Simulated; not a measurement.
Be$_{2}$C:
```cif
data_CBe2
_chemical_formula_sum 'Be2 C1'
_space_group_name_H-M_alt 'P 1'
_space_group_IT_number 1
_cell_length_a 3.01816
_cell_length_b 3.01816
_cell_length_c 3.01816
_cell_angle_alpha 60.000
_cell_angle_beta 60.000
_cell_angle_gamma 60.000
loop_
_space_group_symop_operation_xyz
  'x, y, z'
loop_
_atom_site_label
_atom_site_type_symbol
_atom_site_fract_x
_atom_site_fract_y
_atom_site_fract_z
_atom_site_occupancy
Be1 Be 0.75000 0.75000 0.75000 1
Be2 Be 0.25000 0.25000 0.25000 1
C1 C 0.00000 0.00000 0.00000 1
```

Relaxed with LDA.

**Question.** Decompose the optical modes at the zone centre into irreducible representations, and say which are infrared and Raman allowed.

**Answer.** Point group m-3m: Γ_opt = T1u + T2g. Infrared: T1u. Raman: T2g.

**Question.** Assign frequencies (DFPT, plane-wave PAW LDA; without the LO–TO term).

**Answer.** T1u 674, T2g 722 cm⁻¹.

Space group Fm-3m (fluorite or antifluorite type). The LDA relaxation kept the symmetry of its start; phonons on a q-mesh show no instability.

Potentials: the later of the program's two PAW sets.
